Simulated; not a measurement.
**SiS2: computed property card**

SiS₂:
```xyz
6
Lattice="-3.1950 5.5631 2.7960 3.1950 -5.5631 2.7960 3.1950 5.5631 -2.7960" Properties=species:S:1:pos:R:3 pbc="T T T"
S      2.0392     4.4106     2.7960
S      1.1558    -1.1525     2.7960
S      2.0392     6.7156     0.0000
S      1.1558     1.1525     0.0000
Si     0.0000     0.0000     4.1940
Si     0.0000     0.0000     1.3980
```

Space group Ibam (No. 72); conventional cell a = 6.390 Å, b = 11.126 Å, c = 5.592 Å, α = β = γ = 90.00°.

Method: PBE (plane waves, PAW). Structure relaxed to zero pressure with the same functional. Other levels are named where they apply.

**Cell and energy**

```json
{
  "volume_per_atom": "33.13 Å³",
  "density": "1.54 g/cm³",
  "Formation energy from the elements (no fitted shifts)": "-683 meV/atom"
}
```

**Electronic structure**

```json
{
  "band_gap": "3.09 eV (indirect)",
  "valence_band_maximum": "on the Σ0–Γ line, 19 % of the way from Σ0 (k = 0.271, -0.271, -0.271 in fractions of the reciprocal vectors)",
  "conduction_band_minimum": "on the G0–X line, 16 % of the way from G0 (k = 0.344, 0.344, -0.344 in fractions of the reciprocal vectors) (2 equivalent valleys)",
  "smallest_direct_gap_on_the_standard_path": "3.42 eV",
  "electron_effective_mass": "0.72, 1.4, 1.6 mₑ (principal values)"
}
```

**Mechanics**

```json
{
 "Bulk modulus (Birch–Murnaghan fit)": "1.1 GPa",
 "Pressure derivative B′": "7.7"
}
```

Symmetry was held in the PBE relaxation. The volume lies over 15 % above that of the usual cell of this phase: another minimum, or an error of the functional. A crystal of weakly bound chains computed without a dispersion correction: the cell and the soft elastic constants depend strongly on that. The references are the lowest solids computed at this level, not always the standard phases.

Potentials: the later of the program's two PAW sets.
